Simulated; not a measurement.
Nb₂OSSe:
```
CELL_PARAMETERS angstrom
      4.05887     0.00000     0.00000
      0.00000     4.05887     0.00000
      0.00000     0.00000    33.00000
ATOMIC_POSITIONS crystal
  O  0.00000 0.00000 0.48016
  Nb 0.50000 0.00000 0.49738
  Nb 0.00000 0.50000 0.49738
  Se 0.50000 0.50000 0.55180
  S  0.50000 0.50000 0.44820
```
Free-standing layer in the xy plane with vacuum along z and no interaction between images.

Relaxed with PBE.

Task: All from the unnamed program at the PBE level (PAW), unless another level is named. Give the electronic character.

Result: metallic.

Task: Next, the work function?

Result: 4.58 from the upper, 5.17 eV from the lower vacuum level.

Task: Next, the gap with spin–orbit coupling?

Result: none.

Space group P4mm (V2Se2O-type). The layer was typed in or built on a layer type; whether it exists free-standing was not checked. Symmetry was held in the PBE relaxation; whether a distortion lowers the energy is not shown. The workflow began spin-polarised and lost its moments. Spin–orbit coupling is left out wherever it is not named.

Potentials: the later of the program's two PAW sets.
